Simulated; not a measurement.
Be (diamond, Fd-3m), a = 4.875 Å, b = 4.875 Å, c = 4.875 Å, α = 90.00°, β = 90.00°, γ = 90.00°; the cell used has 2 atoms.

Relaxed with PBEsol.

Decompose the optical modes at the zone centre into irreducible representations, and say which are infrared and Raman allowed.

Point group m-3m: Γ_opt = T2g. Infrared: none. Raman: T2g.

Assign frequencies (DFPT, plane-wave PAW PBEsol).

T2g 522 cm⁻¹.

The start of the workflow was typed in or built on a structure type; neither database checked (COD, Materials Project) lists it. It is not the phase usual at ambient conditions (space group No. 194). The PBEsol relaxation kept the symmetry of its start. At this level the phase is mechanically unstable. As this level gives no gap, phonon frequencies hold no LO–TO term and depend on the k-mesh and smearing (Fermi–Dirac, 0.1 eV here).

Potentials: the earlier of the program's two PAW sets. The files were generated under PBE; for other functionals the program regenerates the frozen cores, and for LDA and PBEsol the local potential too.
